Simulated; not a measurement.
In DFT-LDA with PAW potentials, OsO2 in the rutile structure (P4_2/mnm) relaxes to a = 4.419 Å, c = 3.164 Å. Os has 6 nearest neighbours from 1.93 Å (octahedral); O has 3 nearest neighbours from 1.93 Å (trigonal planar). Its formation energy from the elements is -1.08 eV/atom, with no fitted shifts.

Electronic character: metallic (no gap).

The bulk modulus is 322 GPa. The relaxed-ion elastic constants in GPa are C11 = 349, C12 = 319, C13 = 251, C33 = 730, C44 = 104, C66 = 279. The elastic constants imply a Debye temperature near 436 K. The highest mode at Γ lies at 22.56 THz.

The workflow started from a Materials Project entry (that database holds measured and hypothetical structures alike); the Crystallography Open Database files this formula in space group No. 136, but the cells were not matched. Its standing as an ambient phase is unchecked. The cell was relaxed with LDA under the symmetry of its start; of distortions, only those at the zone centre were tested. The run is not spin-polarised. As this level gives no gap, shear constants depend on the k-mesh and smearing (Fermi–Dirac, 0.1 eV here). As this level gives no gap, phonon frequencies hold no LO–TO term and depend on the k-mesh and smearing (Fermi–Dirac, 0.1 eV here). On the denser mesh and wider smearing of the elastic run this cell carries a stress of 0.4 GPa. The references are the lowest solids computed at this level, not always the standard phases (solids in place of the gases). Spin–orbit coupling is left out wherever it is not named.

Potentials: the later of the program's two PAW sets.
